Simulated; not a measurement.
AlN:
```cif
data_AlN
_chemical_formula_sum 'Al1 N1'
_space_group_name_H-M_alt 'P 1'
_space_group_IT_number 1
_cell_length_a 2.85991
_cell_length_b 2.85991
_cell_length_c 2.85991
_cell_angle_alpha 60.000
_cell_angle_beta 60.000
_cell_angle_gamma 60.000
loop_
_space_group_symop_operation_xyz
  'x, y, z'
loop_
_atom_site_label
_atom_site_type_symbol
_atom_site_fract_x
_atom_site_fract_y
_atom_site_fract_z
_atom_site_occupancy
Al1 Al 0.00000 0.00000 0.00000 1
N1 N 0.50000 0.50000 0.50000 1
```

This is the PBEsol-relaxed structure.

Task: All from the unnamed program at the PBEsol level (PAW), unless another level is named. Predict the Born charges (a third of the trace).

Result: Al +2.97, N -2.97 e.

Task: Next, the electronic dielectric constant ε∞ (DFPT)?

Result: 5.17.

Task: Next, the static dielectric constant ε0 (ions relaxed, cell fixed)?

Result: 18.4.

Space group Fm-3m (rock salt). This is a known high-pressure phase of the composition, computed here at zero pressure and temperature. The PBEsol relaxation kept the symmetry of its start; whether a distortion lowers the energy is not shown. The volume moved by -16 % from the start of the relaxation.

Potentials: the earlier of the program's two PAW sets. The files were generated under PBE; for other functionals the program regenerates the frozen cores, and for LDA and PBEsol the local potential too.
